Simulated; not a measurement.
Consider the following.

PbI$_{2}$ (CdI2 type)

```xyz
3
Lattice="4.4397 0.0000 0.0000 -2.2198 3.8449 0.0000 0.0000 0.0000 6.7420" Properties=species:S:1:pos:R:3 pbc="T T T"
Pb     0.0000     0.0000     0.0000
I      0.0000     2.5632     1.8894
I      2.2198     1.2816     4.8526
```

In this cell atom 3 (I, nearest neighbour Pb at 3.184 Å; its periodic images, 4.4 Å or more away, move with it) is moved by u·(1.000, 0.000, 0.000) + v·(0.000, 0.000, 1.000); the rest is frozen.

Level of theory: PBEsol-D3(BJ) (plane waves to 420 eV, PAW, scalar-relativistic). k mesh 7×7×4 (Γ-centred), Fermi-Dirac smearing 0.05 eV. E stands for the smeared free energy. PbI2 was relaxed with its symmetry unable to fall. Spin-orbit coupling is left out, though I and Pb are heavy. The PAW data are the program's earlier set. ΔE is measured from the undisplaced structure. Axes are in Å.

The scan covers u from -0.800 to 0.800 Å in 5 points and v from -0.800 to 0.800 Å in 5 points.

Q: In which direction of the plane is the atom held most weakly?

A: Along u.

Q: What are the two principal curvatures of the energy at the centre?

A: 2.1 and 3.9 eV/Å².

(A displaced cell: forces are minus the slopes of the energy, force constants its curvatures, and phonons follow from these.)
